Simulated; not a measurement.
hypothetical Ta (diamond)

```
Ta
1.0
    0.00000     3.00173     3.00173
    3.00173     0.00000     3.00173
    3.00173     3.00173     0.00000
Ta
2
Cartesian
  4.50260   4.50260   4.50260
  3.00173   3.00173   3.00173
```

The slice is a {100} plane (indices of the conventional cell) through the point (0.750, 0.750, 0.750) (fractional), spanned by u = [100] and v = [0 1 -1] in vectors of this cell: u (4.25 Å) and v (4.25 Å, at 90° to u). It covers one period; positions are fractions (u, v).

The numbers are results of PBEsol (plane waves to 420 eV, PAW, scalar-relativistic), not measurements. k mesh 13×13×13. Near the nuclei the fields are pseudised (PAW); where an atom keeps semicore shells as valence, they peak there. Spin-orbit coupling is left out, though Ta is heavy. Ta is run without spin polarisation. Ta was placed on the diamond prototype; in this space group it isn't among the measured cells at hand, so it is a hypothetical phase, unless it forms under other conditions; the measured ambient cells at hand have space group No. 229. Ta was relaxed with its symmetry unable to fall.

Three fields on this plane, each scaled to ten steps between its own extremes (0 low, 9 high; the total valence density on a logarithmic scale, the potential cut 8 eV below its top; x marks points blanked near nuclei; v = 0 in the bottom row):

Map A
```
|xxxxxxxx98766555555566789xxxxxxx|
|xxxxxxxx87665555455556678xxxxxxx|
|xxxxxxx9876655444445566789xxxxxx|
|xxxxxxx8766554444444556678xxxxxx|
|xxxxxx987655444444444556789xxxxx|
|xxxxx98765544433333444556789xxxx|
|xxx998765544333333333445567899xx|
|99887765544333222223334455677889|
|88776655443322222222233445566778|
|77666554433222111112223344556667|
|66665544332211111111122334455666|
|66555443322111100011112233445556|
|55554443322110000000112233444555|
|55544433221110000000111223344455|
|55544433221100000000011223344455|
|55444433221100000000011223344445|
|55544433221100000000011223344455|
|55544433221110000000111223344455|
|55554443322110000000112233444555|
|66555443322111100011112233445556|
|66665544332211111111122334455666|
|77666554433222111112223344556667|
|88776655443322222222233445566778|
|99887765544333222223334455677889|
|xxx998765544333333333445567899xx|
|xxxxx98765544433333444556789xxxx|
|xxxxxx987655444444444556789xxxxx|
|xxxxxxx8766554444444556678xxxxxx|
|xxxxxxx9876655444445566789xxxxxx|
|xxxxxxxx87665555455556678xxxxxxx|
|xxxxxxxx98766555555566789xxxxxxx|
|xxxxxxxx98766555555566789xxxxxxx|
```

Map B
```
|xxxxxxxx55799875557899755xxxxxxx|
|xxxxxxxx55799875557899755xxxxxxx|
|xxxxxxx6457998755578997546xxxxxx|
|xxxxxxx4357898655568987534xxxxxx|
|xxxxxx423578876555678875324xxxxx|
|xxxxx42235777765456777753224xxxx|
|xxx642234567765444567765432246xx|
|65543334566665443445666654333455|
|55555555666554333334556665555555|
|77777776665543222223455666777777|
|99998877655432211122345567788999|
|99999877654321111111234567789999|
|88888776543211000001123456778888|
|77776665432210000000122345666777|
|55555554432110000000112344555555|
|55555544332110000000112334455555|
|55555554432110000000112344555555|
|77776665432210000000122345666777|
|88888776543211000001123456778888|
|99999877654321111111234567789999|
|99998877655432211122345567788999|
|77777776665543222223455666777777|
|55555555666554333334556665555555|
|65543334566665443445666654333455|
|xxx642234567765444567765432246xx|
|xxxxx42235777765456777753224xxxx|
|xxxxxx423578876555678875324xxxxx|
|xxxxxxx4357898655568987534xxxxxx|
|xxxxxxx6457998755578997546xxxxxx|
|xxxxxxxx55799875557899755xxxxxxx|
|xxxxxxxx55799875557899755xxxxxxx|
|xxxxxxxx65799875557899756xxxxxxx|
```

Map C
```
|xxxxxxxx00024444444442000xxxxxxx|
|xxxxxxxx00134455555443100xxxxxxx|
|xxxxxxx0002345555555432000xxxxxx|
|xxxxxxx0003455666655543000xxxxxx|
|xxxxxx000245566666666542000xxxxx|
|xxxxx00013566677777666531000xxxx|
|xxx000013466777777777664310000xx|
|00000013456778888888776543100000|
|00000234567788888888877654320000|
|00123456678888999998888766543210|
|22334566778899999999988776654332|
|34445567788999999999998877655444|
|44455667888999999999998887665544|
|44556677889999999999999887766554|
|44556677889999999999999887766554|
|44556677889999999999999887766554|
|44556677889999999999999887766554|
|44556677889999999999999887766554|
|44455667888999999999998887665544|
|34445567788999999999998877655444|
|22334566778899999999988776654332|
|00123456678888999998888766543210|
|00000234567788888888877654320000|
|00000013456778888888776543100000|
|xxx000013466777777777664310000xx|
|xxxxx00013566677777666531000xxxx|
|xxxxxx000245566666666542000xxxxx|
|xxxxxxx0003455666655543000xxxxxx|
|xxxxxxx0002345555555432000xxxxxx|
|xxxxxxxx00134455555443100xxxxxxx|
|xxxxxxxx00024444444442000xxxxxxx|
|xxxxxxxx00023444444432000xxxxxxx|
```

Task: Assign the maps to these fields: electron localisation function (ELF); valence electron density; electrostatic potential energy of an electron, from the cell's mean.

Result: A is the valence electron density; B is the electron localisation function (ELF); C is the electrostatic potential energy of an electron, from the cell's mean.
